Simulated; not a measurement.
**InSe at a changed volume: In-115 NMR of the central transition**

Cell: an entry of the Crystallography Open Database (COD), relaxed with PBE at fixed cell and then changed (volume scaled by 1.04, ions relaxed).

Space group P6_3/mmc (No. 194); a = 4.1033, c = 17.1528 Å, γ = 120.00°.

```csv
site,Wyckoff,site symmetry,x,y,z
In,4f,3m.,0.3333,0.6667,0.1680
Se,4f,3m.,0.3333,0.6667,0.5948
```

One atom of each set is listed.

The numbers come from a DFT calculation (PBE, plane waves and PAW, scalar-relativistic, 420 eV cutoff, Γ-centred 13×13×3 k-points, Fermi–Dirac smearing 0.05 eV).

In-115 has I = 9/2 and Q = 772.0 mb (Pyykkö 2018); at 9.4 T its Larmor frequency is ν₀ = 88.2 MHz (from the bare nuclear moment; shielding lowers the observed one by a per cent or two). Only the quadrupole interaction is simulated: positions count from each site's isotropic chemical shift, and shift anisotropy, dipolar and J coupling are left out.

(1) Give C_Q, η, the quadrupolar product P_Q = |C_Q|(1 + η²/3)^½, the second-order isotropic shift and the breadth of the pattern (static powder) for each In site.

Results:

(1) 

```json
{"site": "In", "first shell": "3 Se at 2.68 Å; also 1 In at 2.81 Å", "C_Q (MHz)": "-194", "η": "0.00", "P_Q (MHz)": "194", "δ_QIS (ppm)": "-6724", "breadth (kHz)": "3090"}
```

δ_QIS = −(ν_Q²/30ν₀²)[I(I+1) − 3/4](1 + η²/3) × 10⁶ ppm with ν_Q = 3|C_Q|/[2I(2I−1)]; it falls as 1/B₀² in ppm, and the breadth as 1/B₀ in kHz.

An axis of threefold or higher order runs through In, so V_zz lies along it and η is zero.

Without spin–orbit coupling (the program notes it for In) the gradients can shift by some per cent, and by up to a factor of two, as the program warns. With a gap of 0.24 eV under a smearing of 0.05 eV the band edges are partly filled, so small gradients can hang on the smearing and the k-mesh.

The relaxation (4 steps) took 76 s of wall time (76 s of CPU time) and 0.95 GiB at its peak, on 1 thread of Intel Xeon 6975P-C (Granite Rapids) (x86_64; 16 cores open to the job, memory cap 3.0 GiB, no GPU), a shared host with a load of 0.5 a core.
